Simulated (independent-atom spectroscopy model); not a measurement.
**X-ray reflectivity of MgF₂ / Zr / Ti / GaAs**

Calculated: specular X-ray reflectivity by Parratt recursion with Névot-Croce roughness and Henke factors; no beam divergence or background; θ is the grazing angle of incidence, not 2θ. Photon energy 8047.8 eV; layers from the top.

| layer | density (g/cm³) | thickness (nm) | roughness of its top (nm) |
| --- | --- | --- | --- |
| MgF₂ | 2.89 | 2.27 | 0.76 |
| Zr | 5.74 | 9.68 | 0.76 |
| Ti | 4.3 | 3.3 | 0.88 |
| GaAs | 5.32 | substrate | 0.77 |

(θ (°), log₁₀ R): (0.100, -0.01), (0.150, -0.02), (0.200, -0.03), (0.250, -0.05), (0.300, -0.14), (0.350, -0.68), (0.400, -1.05), (0.450, -1.58), (0.500, -2.31), (0.550, -2.69), (0.600, -2.54), (0.650, -2.57), (0.700, -2.81), (0.750, -3.27), (0.800, -4.12), (0.850, -5.38), (0.900, -4.40), (0.950, -4.34), (1.000, -4.67), (1.050, -5.52), (1.100, -5.92), (1.150, -5.20), (1.200, -5.04), (1.250, -5.06), (1.300, -5.09), (1.350, -5.09), (1.400, -5.14), (1.450, -5.26), (1.500, -5.41), (1.550, -5.48), (1.600, -5.43), (1.650, -5.39), (1.700, -5.44), (1.750, -5.60), (1.800, -5.85), (1.850, -6.13), (1.900, -6.25), (1.950, -6.22), (2.000, -6.23), (2.050, -6.35)

The reflectivity stays below one half from 0.35° on. Away from its ends the grid shows 5 minima deeper than 0.02 in log₁₀ R, and log₁₀ R is -6.3 at 2.05°.
